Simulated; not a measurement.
Mo$_{2}$N (anti-anatase, I4_1/amd), DFT-PBEsol with PAW potentials, all energies at zero smearing, with the estimated change up to a 700 eV cutoff added, with one set of potentials and settings (totals compare only within such a set). Cell of 6 atoms (4 Mo, 2 N): -20349.417 eV.

```json
[
 {"element": "Mo", "reference phase": "Im-3m, 1 atoms in the cell", "E (eV/atom)": "-4897.5018"},
 {"element": "N", "reference phase": "Pa-3, 8 atoms in the cell", "E (eV/atom)": "-378.4910"}
]
```

Formation energy per atom, worked out: (-20349.417 − 4×(-4897.5018) − 2×(-378.4910))/6 = -0.405 eV/atom (-39 kJ per mol of atoms), at 0 K, without zero-point energy or fitted corrections.

The workflow started from a Materials Project entry (that database holds measured and hypothetical structures alike); the Crystallography Open Database files this formula in space group No. 141, but the cells were not matched. Its standing as an ambient phase is unchecked. The cell was relaxed with PBEsol under the symmetry of its start; of distortions, only those at the zone centre were tested, and some modes there are weakly imaginary. The run is not spin-polarised. The references are the lowest solids computed at this level, not always the standard phases (solids in place of the gases).

Potentials: the earlier of the program's two PAW sets. The files were generated under PBE; for other functionals the program regenerates the frozen cores, and for LDA and PBEsol the local potential too.
